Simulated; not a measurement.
This cell of K₂S (anti-fluorite) is off equilibrium:

```
CELL_PARAMETERS angstrom
      0.00000     3.79939     3.79939
      3.79939     0.00000     3.79939
      3.79939     3.79939     0.00000
ATOMIC_POSITIONS crystal
  K  0.75000 0.75000 0.75000
  K  0.25000 0.25000 0.25000
  S  0.00000 0.00000 0.00000
```

Calculation: r2SCAN (plane waves to 500 eV, PAW, scalar-relativistic). k mesh 8×8×8 (Γ-centred), Fermi-Dirac smearing 0.05 eV. The energy includes the smearing's −TS. Stress and pressure are positive under compression. K2S was relaxed with its symmetry unable to fall.

Problem. Give the stress tensor in GPa and the pressure.

Solution. 
```
  -1.31     0.00     0.00
   0.00    -1.31     0.00
   0.00     0.00    -1.31
```
The pressure, a third of the trace, is -1.31 GPa.

Problem. It is the relaxed cell scaled evenly to V/V₀ = 1.080, atoms relaxed where free. What is its energy relative to the relaxed cell?

Solution. 11.9 meV/atom.

(Under strain, the slope of the energy per volume gives the stress and its curvature an elastic modulus.)
